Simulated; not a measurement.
## SrIn₂: what symmetry allows forces and stress to be

```xyz
6
Lattice="5.0284 0.0000 0.0000 -2.5142 4.3547 0.0000 0.0000 0.0000 8.8198" Properties=species:S:1:pos:R:3 pbc="T T T"
Sr    0.0000    0.0000    6.3538
Sr    0.0000    0.0000    1.9439
In    0.0000    2.9031    8.7843
In    2.5142    1.4516    4.3744
In    0.0000    2.9031    4.7064
In    2.5142    1.4516    0.2965
```

All numbers below come from DFT PBE, scalar-relativistic, plane waves, PAW.

Plane waves to 420 eV, a k mesh through Γ of 9×9×4 on the computed 6-atom cell and Gaussian smearing (0.10 eV); no spin polarisation.

This distorted cell has space group P6_3mc, with 12 operations.

Without a calculation: in which directions can each atom feel a force?

A force must be left unchanged by every operation that keeps its atom in place, so it lies in the space that those operations leave fixed. Atoms that the group maps onto each other feel forces of one size.
```csv
atom,site symmetry,operations at the site,equivalent to atom,allowed force (Cartesian)
Sr1,3m.,6,1,"along (0.00, 0.00, 1.00)"
Sr2,3m.,6,1,"along (0.00, 0.00, 1.00)"
In3,3m.,6,3,"along (0.00, 0.00, 1.00)"
In4,3m.,6,3,"along (0.00, 0.00, 1.00)"
In5,3m.,6,5,"along (0.00, 0.00, 1.00)"
In6,3m.,6,5,"along (0.00, 0.00, 1.00)"
```

That leaves 3 independent force components of 18, tied by 1 condition that the forces sum to zero, so 2 remain. A relaxation in this cell that keeps the symmetry moves the atoms in these directions alone.

And the stress tensor?

It must be invariant under the point group, which leaves 2 independent components: yz, xz, xy vanish; xx = yy.

Do the computed values obey this?

Yes. Forces (eV/Å):
```
Sr1  0.000  0.000  0.717
Sr2  0.000  0.000  0.717
In3  0.000  0.000 -0.616
In4  0.000  0.000 -0.616
In5  0.000  0.000 -0.101
In6  0.000  0.000 -0.101
```

Stress (GPa, compression positive, xx yy zz yz xz xy): 0.79 0.79 -0.81 0.00 0.00 0.00. The program imposes the same operations on density, forces and stress, so this confirms the analysis and is no independent test of the calculation.

Time and hardware: the PBE single point behind this (6 atoms in its input) took 31 s of wall time on one thread (processor not recorded). The program was a development build.
